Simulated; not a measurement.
With DFT-r²SCAN with PAW potentials, SnO in the zinc blende structure (F-43m) relaxes to a = 5.410 Å. O has 4 nearest neighbours from 2.34 Å (tetrahedral); Sn has 4 nearest neighbours from 2.34 Å (tetrahedral). Its formation energy from the elements is -702 meV/atom, with no fitted shifts.

Electronic character: metallic (no gap). Gap from r²SCAN with spin–orbit coupling: none (metallic).

The bulk modulus is 66.1 GPa. The relaxed-ion elastic constants in GPa are C11 = 66.5, C12 = 66.2, C44 = -47.3. Bader charges are O -1.29, Sn +1.29 e.

The start of the workflow was typed in or built on a structure type; neither database checked (COD, Materials Project) lists it. It is not the phase usual at ambient conditions (space group No. 129). The cell was relaxed with r²SCAN under the symmetry of its start. At this level the phase is mechanically unstable. The volume moved by 18 % from the start of the relaxation. As this level gives no gap, shear constants depend on the k-mesh and smearing (Fermi–Dirac, 0.1 eV here). The references are the lowest solids computed at this level, not always the standard phases (solids in place of the gases). Scalar-relativistic: spin–orbit coupling is off unless named, which matters more the heavier the elements.

Potentials: the later of the program's two PAW sets.
